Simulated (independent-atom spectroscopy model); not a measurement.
Model calculation of the angle-resolved photoelectron peak ratio of a uniform film on a substrate, with effective attenuation lengths from TPP-2M inelastic mean free paths (nominal band gaps) corrected for elastic scattering by the single-scattering albedo, Dirac-Hartree-Slater cross sections, magic-angle geometry in the dipole approximation. Angles are from the surface normal. Film HfO₂ (9.03 g/cm³) on Al₂O₃ (3.95 g/cm³), photon energy 9251.7 eV, peaks Hf 3p3/2 (film) and Al 1s (substrate).

Attenuation lengths: 7.59 nm for the film peak in the film, 8.11 nm for the substrate peak in the film and 12.7 nm in the substrate.

Task: The model is R = R∞·[1 − exp(−d/(L_f cos θ))]/exp(−d/(L_s cos θ)), with L_f and L_s the lengths of the film and substrate peaks in the film, and R∞ = 1.962 the ratio of the two bulk signals. How thick is the film?

```csv
emission angle (°),film/substrate ratio
0,0.715
10,0.728
20,0.768
30,0.845
40,0.977
45,1.08
50,1.21
55,1.39
```

Result: d = 2.4 nm. At normal emission 1 − exp(−d/L_f) = 0.271 and exp(−d/L_s) = 0.744, which gives R ≈ 0.715.
